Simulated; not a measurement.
## BaBrF (P4/nmm) under several functionals

Plane-wave DFT with scalar-relativistic PAW potentials. The same structure was relaxed (cell and atoms, symmetry kept) in separate runs at each level. No spin polarisation.

Problem. How do the levels LDA, PBE, PBEsol compare?

Solution.
| level | cutoff (eV) | k mesh | V (Å³/atom) | a (Å) | c (Å) | gap (eV) | B0 (GPa) |
| --- | --- | --- | --- | --- | --- | --- | --- |
| LDA | 420 | 6×6×4 | 23.373 | 4.401 | 7.240 | 4.53 | 50 |
| PBEsol | 420 | 6×6×4 | 24.467 | 4.457 | 7.389 | 4.67 | – |
| PBE | 420 | 6×6×4 | 26.115 | 4.542 | 7.596 | 4.87 | 33 |

The usual order of volumes, LDA < PBEsol < PBE, holds here (23.373, 24.467, 26.115 Å³/atom). As a rule LDA overbinds; PBEsol, built on the gradient expansion of slowly varying densities, lies between LDA and PBE; PBE's stronger gradient term for exchange weakens bonds. B0 goes from 50.3 to 32.7 GPa as the volume grows by 11.7 %; on one curve with B' = 6.3 the volume alone, B ∝ V^(−B'), would give 25.1 GPa, and the rest of the difference is the functional's own stiffness. Each gap belongs to its own cell, so it mixes the functional's effect with that of the volume; gaps are the least found on the k mesh or on a band path.

Spin-orbit coupling is left out, which matters for the bands of heavy elements.

Time and hardware: 14 of the runs behind this (inputs of 6 atoms) needed 18 to 79 s of wall time each (median 39 s), on 1 to 4 threads of Arm Neoverse V2 (where recorded). For example: PBEsol cell relaxation, 18 s on 4 threads; PBE cell relaxation, 79 s on one thread. This isn't a like-for-like benchmark. Some hosts were shared, so the times are rough. The program was a development build.
